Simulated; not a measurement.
A starting guess for Al3GaAs4:

```
CELL_PARAMETERS angstrom
      4.00152     0.00000     0.00000
      0.00000     4.00152     0.00000
      0.00000     0.00000    11.31800
ATOMIC_POSITIONS crystal
  Ga 0.00000 0.00000 0.00000
  As 0.50000 0.00000 0.12475
  Al 0.50000 0.50000 0.24966
  As 0.00000 0.50000 0.37475
  Al 0.00000 0.00000 0.50000
  As 0.50000 0.00000 0.62525
  Al 0.50000 0.50000 0.75034
  As 0.00000 0.50000 0.87525
```

Q: What pressure and largest force component does DFT-PBE with PAW potentials find here?

A: 2.8 GPa and 0.12 eV/Å.

Q: Cell and atoms are relaxed under the start's symmetry. What changes?

A: The volume grows by 3.9 % and the energy changes by -8 meV/atom; space group P-4m2. Structure at the end of this first relaxation, on a coarse k-mesh:
```
CELL_PARAMETERS angstrom
      4.05708     0.00000     0.00000
      0.00000     4.05708     0.00000
      0.00000     0.00000    11.44148
ATOMIC_POSITIONS crystal
  Ga 0.00000 0.00000 0.00000
  As 0.50000 0.00000 0.12588
  Al 0.50000 0.50000 0.25020
  As 0.00000 0.50000 0.37508
  Al 0.00000 0.00000 0.50000
  As 0.50000 0.00000 0.62492
  Al 0.50000 0.50000 0.74980
  As 0.00000 0.50000 0.87412
```

The start of the workflow was typed in or built on a structure type; neither database checked (COD, Materials Project) lists it. Its standing as an ambient phase is unchecked. The PBE relaxation kept the symmetry of its start; whether a distortion lowers the energy is not shown.

Potentials: the earlier of the program's two PAW sets.
